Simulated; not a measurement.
Gaps differ from one level of theory to the next, and quantities that depend exponentially on the gap inherit the difference many times over.

3C-SiC is included as a familiar case. T = 400 K, k_BT = 0.03447 eV. HSE06 is the comparison here, not the truth.

Where the numbers come from: the r²SCAN gap: r²SCAN, on the r²SCAN cell; the HSE06 gap: HSE06, on the r²SCAN cell.

Runs started from generated or typed cells of the structure named: 3C-SiC; HfSiO4. Whether these are the forms stable at ambient conditions was not checked: LuPO4 (I4₁/amd, tI24); YPO4 (I4₁/amd, tI24). Spin–orbit coupling is left out unless named; it moves the gap of LuPO4 (I4₁/amd, tI24), YPO4 (I4₁/amd, tI24), HfSiO4 by under 0.05 eV.

| crystal | r²SCAN gap (eV) | HSE06 gap (eV) |
|---|---|---|
| 3C-SiC, reference | 1.71 | 2.23 |
| LuPO4 (I4₁/amd, tI24) | 6.87 | 8.03 |
| YPO4 (I4₁/amd, tI24) | 6.59 | 7.83 |
| HfSiO4 (I4₁/amd) | 6.00 | 7.24 |

The figures follow from the printed values by these rules: opening = HSE06 − r²SCAN; ratio = HSE06/r²SCAN; n_i ∝ exp(−E_g/2k_BT), so decades = opening/(2k_BT ln 10); edge shift = 1239.8 nm × (1/first gap − 1/last gap).

From the table, find gap opening, ratio, change in n_i and edge shift for YPO4 (I4₁/amd, tI24).


1. gap opening: 7.83 − 6.59 = 1.240 eV
2. ratio: 7.83/6.59 = 1.19
3. change in n_i: 1.240/(2 × 0.03447 × 2.3026) = 7.8 decades
4. edge shift: 1239.8/6.59 − 1239.8/7.83 = 29.8 nm

Put the candidates in order of gap opening, highest first.

The same steps for every row:

| crystal | opening (eV) | ratio | change in n_i (decades) | edge shift (nm) |
|---|---|---|---|---|
| 3C-SiC, reference | 0.520 | 1.30 | 3.3 | 169 |
| LuPO4 (I4₁/amd, tI24) | 1.160 | 1.17 | 7.3 | 26.1 |
| YPO4 (I4₁/amd, tI24) | 1.240 | 1.19 | 7.8 | 29.8 |
| HfSiO4 (I4₁/amd) | 1.240 | 1.21 | 7.8 | 35.4 |

In order of gap opening, highest first: YPO4 (I4₁/amd, tI24) (1.240 ± 0.099) ≈ HfSiO4 (1.240 ± 0.099) ≈ LuPO4 (I4₁/amd, tI24) (1.160 ± 0.099), 3C-SiC (0.520 ± 0.099). The ± follows from allowances picked for this note (r²SCAN gap 0.07 eV, HSE06 gap 0.07 eV), carried to first order and added in quadrature; ≈ joins neighbours closer than their two ± added in quadrature.

All gaps of a row belong to one cell; the dearer levels use coarser meshes. Where several phases of a formula are at hand, those over 0.1 eV/atom above the lowest were not drawn (by r²SCAN where it compared them, else by the largest value; a layered or molecular lowest phase counts only with a dispersion term); other phases could lie lower still. Crystals of Pb, Bi, Tl or Hg, those whose gap spin–orbit coupling moves by over 0.3 eV, and those of Te, I or Sb with no such test at hand were not drawn. Rows were sampled with a lean to familiar crystals, related or not, whatever their agreement with measurement; tables with many equal figures were not kept. Limits of the draw: first gap over 0.2 eV; no magnets, V to Ni, Ru, Rh, Os or Ir; no unfamiliar magnets, and cubic perovskites only if shown or known to be stable. As a rule kept out of such tables: 4f compounds, open-shell compounds run without a Hubbard term, cells found unstable in the tests at hand, cells close to a higher symmetry, and runs set to a pressure or over 12 % in volume from the crystal's fullest run.
